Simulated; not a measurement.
This run works on a generated trial structure, not on a known crystal.

Input and command of a plane-wave DFT calculation:

```yaml
crystal:
  lattice:
    - [2.03916824, 1.17731433, 6.03175352]
    - [-2.03916824, 1.17731433, 6.03175352]
    - [0.0, -2.35462867, 6.03175352]
  atoms:
    - { symbol: Fe, position: [0.5, 0.5, 0.0], spin: 4.0 }
    - { symbol: Fe, position: [0.0, 0.5, 0.5], spin: 4.0 }
    - { symbol: Fe, position: [0.5, 0.0, 0.5], spin: 4.0 }
    - { symbol: As, position: [0.14522772, 0.14522772, 0.14522772] }
    - { symbol: As, position: [0.85477228, 0.85477228, 0.85477228] }
basis:
  ecutwfc: 420
kpoints:
  mp_grid: { grid: [5, 5, 5] }
hamiltonian:
  xc: pbe
scf:
  occupations: { method: gaussian, width: 0.2 }
  lower_state_search: "off"
output:
  forces: true
  stress: true
  eigenvalues: true
  populations: true
magnetization:
  spin_polarized: true
relax:
  adjacent_minimum: "off"
  f_tol: 0.08
  max_steps: 16
  cell: { stress_tol: 0.8 }
```

```bash
dft run input.yaml --threads 1 --pin off --max-ram 2560MiB --backend cpu --events-out ev --progress --plain --runs-dir out
```

Processor: Intel(R) Xeon(R) Platinum 8375C CPU @ 2.90GHz (Ice Lake), 1 thread, on a host shared with other jobs.

Question: Estimate time, memory and problem size.

Answer: About 3.2 min, peak memory 0.53 GiB. It solves 54 bands at 19 k points (after reduction by symmetry) with about 1403 plane waves (on the last cell), in 159 SCF iterations over 17 ionic steps, the closing evaluation included.
